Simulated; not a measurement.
**Formation energy of Ra₂Si (antifluorite structure)**

Method: PBEsol, scalar-relativistic; no spin polarisation; PAW, 600 eV, Γ-centred 8×8×8 mesh, 0.05 eV Gaussian smearing; PAW files: the program's generated set soft_2.

The cell came from substitution into a structure type; whether the compound takes it is for experiment to say.

Symmetry: Fm-3m, No. 225, cubic system. Conventional cell: a = 8.034 Å, b = 8.034 Å, c = 8.034 Å, α = 90.00°, β = 90.00°, γ = 90.00°. Ra (site symmetry -43m) has 4 Si at 3.48 Å as nearest neighbours. Si (site symmetry m-3m) has 8 Ra at 3.48 Å as nearest neighbours. (Neighbours are counted to 15 % beyond the shortest distance.)

The elements were computed in their standard states with the same datasets, cutoff and functional (metals past bismuth relaxed, though not below 94.5 % of their measured volumes, the rest of the way estimated from pressure and bulk modulus). Total energies depend on the potentials used, so only differences within one code and one set of settings carry meaning.

Energy of the relaxed cell (3 atoms, smearing extrapolated to zero): -30992.761 eV. Elements, in eV/atom: Ra -15185.392, Si -621.493.

What is the formation energy?

[-30992.761 − (2 × -15185.392 + 1 × -621.493)] / 3 = -0.16 eV/atom, or -16 kJ per mole of atoms.

The value is for 0 K, without zero-point energy. A negative value shows stability against the elements alone, not against other compounds or structures.

For elements this heavy, spin–orbit coupling would shift levels and gaps; it isn't included here.

Timing: 5 of the runs behind this (PBEsol single point; inputs of 3 atoms) took 6 to 24 s of wall time each (median 6.3 s), on 4 threads (processor not recorded). The program was a development build.
